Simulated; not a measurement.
## Data sheet: LaZrNO2 (DFT)

LaZrNO$_{2}$:
```yaml
crystal:
  lattice:
    - [-2.94902, 2.96007, 4.10953]
    - [2.94902, -2.96007, 4.10953]
    - [2.94902, 2.96007, -4.10953]
  atoms:
    - { symbol: La, position: [0.75000, 0.97669, 0.22669] }
    - { symbol: La, position: [0.25000, 0.52331, 0.27331] }
    - { symbol: Zr, position: [0.01614, 0.75000, 0.76614] }
    - { symbol: Zr, position: [0.48386, 0.25000, 0.73386] }
    - { symbol: N, position: [0.31438, 0.56438, 0.75000] }
    - { symbol: N, position: [0.18562, 0.93562, 0.25000] }
    - { symbol: O, position: [0.75000, 0.38917, 0.63917] }
    - { symbol: O, position: [0.25000, 0.11083, 0.86083] }
    - { symbol: O, position: [0.81166, 0.56166, 0.25000] }
    - { symbol: O, position: [0.68834, 0.93834, 0.75000] }
```

Space group I2_12_12_1 (No. 24); conventional cell a = 5.8980 Å, b = 5.9201 Å, c = 8.2191 Å, α = β = γ = 90.00°.

Method: DFT-PBE with PAW potentials. Structure relaxed to zero pressure with the same functional. Other levels are named where they apply.

**Cell and energy**

```json
{
  "volume_per_atom": "14.35 Å³",
  "density": "6.39 g/cm³",
  "Formation energy from the elements (no fitted shifts)": "-2.73 eV/atom"
}
```

**Electronic structure**

```json
{
  "band_gap": "2.25 eV (indirect)",
  "valence_band_maximum": "at X (k = 0.500, 0.500, 0.500 in fractions of the reciprocal vectors)",
  "conduction_band_minimum": "at Γ",
  "smallest_direct_gap_on_the_standard_path": "2.41 eV",
  "electron_effective_mass": "0.41, 0.66, 2.3 mₑ (principal values)",
  "hole_effective_mass": "0.72, 1.2, 3.9 mₑ (principal values)"
}
```

**Mechanics**

```json
{
  "Bulk modulus (Birch–Murnaghan fit)": "161 GPa",
  "Pressure derivative B′": "4.3"
}
```

The start of the workflow was typed in or built on a structure type; neither database checked (COD, Materials Project) lists it. Whether it is the stable phase at ambient conditions was not checked. The PBE relaxation kept the symmetry of its start; its stability against distortions is not shown here. The run is not spin-polarised. The references are the lowest solids computed at this level, not always the standard phases (solids in place of the gases). Spin–orbit coupling is left out wherever it is not named.

Potentials: the earlier of the program's two PAW sets.
